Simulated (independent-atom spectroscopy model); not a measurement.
Calculated thin-foil intensities (RBEB ionisation, xraylib yields and rates) for an ideal detector. Only a fixed set of main lines is modelled (Kα, Kβ; from Sc Lℓ, Lη, Lα, Lβ1-4,6,15, Lγ1-3; from Gd Mα and Mβ, which are rough), and Siegbahn partners within 80 eV are merged at their weighted mean. Lines under 0.5 % are left out. Conditions: 80 keV beam, spectrum up to 10 keV.

Task: Every element of the compound shows at least one peak. Which elements are present, and in what ratio?

| energy (keV) | relative intensity |
| --- | --- |
| 0.743 | 1.9 |
| 0.851 | 25.7 |
| 0.868 | 7.1 |
| 0.940 | 1.4 |
| 1.792 | 2.2 |
| 1.876 | 0.77 |
| 2.042 | 56.9 |
| 2.124 | 23.4 |
| 2.196 | 3.7 |
| 2.219 | 0.69 |
| 2.307 | 100.0 |
| 2.464 | 6.2 |
| 2.503 | 0.54 |
| 7.472 | 22.7 |
| 8.265 | 3.1 |

In this model the signal per atom, relative to the largest, is 0.906 for the peak at 0.851, 1.00 for the peak at 2.042, 0.879 for the peak at 2.307.

Result: Zr₂NiS₄. Assignments: 0.743 Ni Lℓ, 0.851 Ni Lα1,2, 0.868 Ni Lβ1, 0.940 Ni Lβ3,4, 1.792 Zr Lℓ, 1.876 Zr Lη, 2.042 Zr Lα1,2, 2.124 Zr Lβ1, 2.196 Zr Lβ3,4, 2.219 Zr Lβ2,15, 2.307 S Kα1,2, 2.464 S Kβ1,3, 2.503 Zr Lγ2,3, 7.472 Ni Kα1,2, 8.265 Ni Kβ1,3. Intensity over signal per atom gives Ni 25.7/0.906 ≈ 28, Zr 56.9/1.00 ≈ 57, S 100.0/0.879 ≈ 110, in the ratio 1 : 2 : 4.
